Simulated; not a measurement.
BeGeP₂, ordered on the zincblende lattice (R3m) with 4 atoms a cell, relaxed with r2SCAN, was run under altered settings. All numbers are computed, without spin polarisation but where a row says otherwise.

```
Be Ge P
1.0
     1.83805    1.06120    5.98184
    -1.83805    1.06120    5.98184
     0.00000   -2.12240    5.98184
Be Ge P
1 1 2
Direct
  0.00729 0.00729 0.00729
  0.49268 0.49268 0.49268
  0.36649 0.36649 0.36649
  0.88354 0.88354 0.88354
```

The base run's other keys:
```yaml
kpoints:
  mp_grid: { grid: [4, 4, 4] }
hamiltonian:
  xc: hse06
scf:
  occupations: { method: fermi_dirac, width: 0.02 }
  n_extra_bands: 5
```

It takes 19 iterations with 1399 plane waves at 420 eV and 13 k points, and leaves a mean stress of -0.18 GPa. The gap over this mesh is 0.761 eV. It ran on 4 threads of Arm Neoverse N1, on a shared host.

Outcomes, with energy and stress as changes against the base:

| setting | outcome | ΔF (meV/atom) | Δ mean stress (GPa) | gap on the mesh (eV) | iterations | wall time |
| --- | --- | --- | --- | --- | --- | --- |
| hamiltonian.xc: pbe0 | converged | – | -0.2 | 1.430 | 26 | 31 s |
| PBE hybrid, exx coeff 0.2, omega 0.3 1/Å | converged | – | +0.6 | 0.482 | 21 | 26 s |
| basis.ecutwfc: 500 | converged | -0.6 | 0.0 | 0.761 | 19 | 39 s |

A dash marks a value that wasn't obtained or can't be compared. Stress is positive in compression. The base took 29 s.

- hamiltonian.xc: pbe0. The mean stress moves by -0.2 GPa and the gap on the mesh by +0.669 eV (to 1.430). It's another functional on the same cell, so totals aren't comparable.
- PBE hybrid, exx coeff 0.2, omega 0.3 1/Å. That is 20 % exact exchange, screened with ω = 0.3 1/Å, against HSE06's 25 % screened at 0.208 1/Å. The mean stress moves by +0.6 GPa and the gap on the mesh by -0.279 eV (to 0.482). Totals of different functionals aren't comparable.

Within 1 meV an atom, 0.1 GPa and 0.005 eV of the base stay: basis.ecutwfc: 500.

The runs are scalar-relativistic, without spin-orbit coupling.

The program warns that its thresholds are loose for a hybrid's stress.

The meshes of the hybrids are coarse, so their gaps aren't converged to the digits shown.
